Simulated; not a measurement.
LiNbO$_{3}$:
Space group R3c, hexagonal axes (No. 161); a = 5.133 Å, b = 5.133 Å, c = 13.840 Å, α = 90.00°, β = 90.00°, γ = 120.00°

| atom | site | symmetry | x | y | z |
|---|---|---|---|---|---|
| Li | 6a | 3. | 0.0000 | 0.0000 | 0.2194 |
| Nb | 6a | 3. | 0.0000 | 0.0000 | 0.0007 |
| O | 18b | 1 | 0.0092 | 0.3810 | 0.2709 |
(The calculation used a cell of 10 atoms; values per cell refer to that cell.)

Relaxed at zero pressure with the unnamed program at the HSE06 level (PAW).

Task: The volume is raised by 9 % and shape and atoms relax at that volume. What pressure results, and how do the axes share the change?

Result: -7.0 GPa; a 3.3 %, b 3.3 %, c 2.2 %; the energy rises by 24 meV/atom.

Task: The gap sampled on the k-mesh is 5.14 eV before. And after?

Result: 5.09 eV.

Task: Give the new structure.

Result: 
Space group R3c, hexagonal axes (No. 161); a = b = 5.3004 Å, c = 14.1506 Å, α = β = 90.00°, γ = 120.00°

```tsv
atom	site	symmetry	x	y	z
Li	6a	3.	0.0000	0.0000	0.2861
Nb	6a	3.	0.0000	0.0000	0.4996
O	18b	1	0.0668	0.3399	0.0605
```

The new coordinates are given in an equivalent setting, with the polar axis reversed against the first table; the polarisation did not switch. The phase is kept; no other phase was compared at this pressure.

The cell was relaxed with HSE06 under the symmetry of its start. The run is not spin-polarised. Spin–orbit coupling is left out wherever it is not named.

Potentials: the later of the program's two PAW sets.
